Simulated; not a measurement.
**Polymorphs of AgS**

Theory: DFT PBE, scalar-relativistic, plane waves, PAW. Settings: cutoff 420 eV, Γ-centred meshes spaced at most about 0.3 Å⁻¹, and about 0.25 Å⁻¹ or finer for metals (2π included), Gaussian smearing. No spin polarisation.

Formation energies are uncorrected and refer to the elements' standard structures at the same level.

These are static total energies at zero pressure. Larger cells and other orderings weren't all tried, so the list isn't exhaustive. No dispersion correction is applied, so the spacing and binding between layers, chains or molecules are poorly described (Cmcm, P4/nmm), and this can change margins and order among such cells. In Fm-3m, F-43m an odd number of electrons in the primitive cell allows no gap without spin; a larger cell or a magnetic state could open one. A magnetic state wasn't ruled out in cells without spin, among them Fm-3m, F-43m. The reference form of S is held partly by dispersion forces, which this level lacks.

Invented guesses were relaxed alike, and ends that match in structure were merged. ΔE counts from the first row. Coordination counts S atoms around Ag (those within 1.25 times the shortest such distance or 1.15 times the sum of covalent radii). The ends were matched against large subsets of the Crystallography Open Database and the Materials Project, so a missing match doesn't prove that a structure is unreported.

| # | reached from | type and space group | atoms | Å³/atom | coordination | ΔE (meV/atom) | gap on mesh (eV) | in databases |
| --- | --- | --- | --- | --- | --- | --- | --- | --- |
| 1 | close-packed anion layers stacked A, repeated with a shift to B, changed on relaxing | rock salt, Fm-3m (No. 225) | 2 | 18.4 | Ag 6 | 0 | 0.00 | no match |
| 2 | a known structure type | zinc blende, F-43m (No. 216) | 2 | 23.1 | Ag 4 | 72 | 0.00 | - |
| 3 | CaSn type (Cmcm) | Cmcm (No. 63) | 4 | 20.8 | Ag 5 | 112 | 0.00 | no match |
| 4 | FeS type (P4/nmm) | anti-litharge, P4/nmm (No. 129) | 4 | 23.4 | Ag 4 | 212 | 0.00 | no match |

The lowest: Space group Fm-3m (No. 225), cubic, a = 5.282 Å. Around Ag lie 6 S at 2.64 Å; S has 6 Ag at 2.64 Å. Its energy over the elements is +0.07 eV/atom. The separate elements lie lower, so it is unstable against them. An observed structure of this formula, if there is one, may be missing.

```
CELL_PARAMETERS angstrom
0.00000 2.64123 2.64123
2.64123 0.00000 2.64123
2.64123 2.64123 0.00000
ATOMIC_POSITIONS crystal
Ag 0.50000 0.50000 0.50000
S 0.00000 0.00000 0.00000
```

The second: Space group F-43m (No. 216), cubic, a = 5.696 Å. Around Ag lie 4 S at 2.47 Å; S has 4 Ag at 2.47 Å. Counting S atoms around Ag, the first has Ag 6 and the second has Ag 4. Cells relaxed within their symmetry can be saddle points. Some candidate types were left out of the draw beforehand, so a known form may be missing.
